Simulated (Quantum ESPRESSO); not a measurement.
Y(HO)$_{3}$, space group P6₃/m (No. 176):

```
YH3O3
1.0
    6.36312     0.00000     0.00000
   -3.18156     5.51062     0.00000
    0.00000     0.00000     3.55261
Y H O
2 6 6
Cartesian
  0.00000   3.67375   0.88815
  3.18156   1.83688   2.66446
  5.03618   0.77231   0.88815
 -1.85463   4.73832   2.66446
  1.84925   4.74762   2.66446
  1.33230   0.76301   0.88815
  3.17619   3.97531   0.88815
  0.00537   1.53532   2.66446
  1.64677   3.79505   2.66446
  1.53478   1.71557   0.88815
  3.89989   3.32367   0.88815
 -0.71834   2.18695   2.66446
 -0.92844   5.03925   2.66446
  4.10999   0.47138   0.88815
```
Geometry: a computed entry of the Materials Project; it was not checked against measured cells. It is Y(HO)3 in P6₃/m; whether this form has been observed was not checked. Stability against distortions was not tested. The run has no spin polarisation.

```json
[
 {"site": "Y", "Wyckoff letter": "c", "site symmetry": "-6"},
 {"site": "H", "Wyckoff letter": "h", "site symmetry": "m"},
 {"site": "O", "Wyckoff letter": "h", "site symmetry": "m"}
]
```

Cores are frozen. Against all-electron runs on small test molecules, this scheme's |Vzz| missed by −3 to +1 % on H, −2 to +6 % on O. Y had no test against all-electron runs.

**Question.** Where does symmetry force the field gradient to vanish or to be axial, and what does the PAW reconstruction of the field gradient on a scalar-relativistic PBE ground state (a modified build of Quantum ESPRESSO, JTH datasets) give?

**Answer.** 
```
site                                by symmetry  Vzz (a.u.)   η_Q
----  -----------------------------------------  ----------  ----
Y     axial, η = 0 (an axis of order 3 or more)      -0.467  0.00
H                                     η is free       0.435  0.01
O                                     η is free       1.253  0.06
```
